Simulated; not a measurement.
Question: SrTiO3 in space group I4/mcm (No. 140; Sr on 4b, Ti on 4c, O on 8h, O on 4a) is relaxed with the unnamed program at the r²SCAN level (PAW). What lattice parameters of the conventional cell result?

Answer: a = 5.519 Å, c = 7.828 Å.

Question: Give the free coordinates with the occupied sites.

Answer: In one choice of origin and axes:

```
atom  site  symmetry       x       y       z
----  ----  --------  ------  ------  ------
Sr      4b      -42m  0.0000  0.5000  0.2500
Ti      4c     4/m..  0.0000  0.0000  0.0000
O       8h      m.2m  0.2332  0.2668  0.0000
O       4a       422  0.0000  0.0000  0.2500
```

Question: Is it a metal or does it have a gap at this level?

Answer: A gap of 2.32 eV, direct.

The first step of the workflow began from a Materials Project structure, measured or hypothetical; the Crystallography Open Database files this formula in space group No. 140, but the cells were not matched. It is not the phase usual at ambient conditions (space group No. 221). The cell was relaxed with r²SCAN under the symmetry of its start. At this level the phase is dynamically unstable (imaginary phonons). No spin polarisation was allowed. Spin–orbit coupling is left out wherever it is not named.

Potentials: the earlier of the program's two PAW sets.
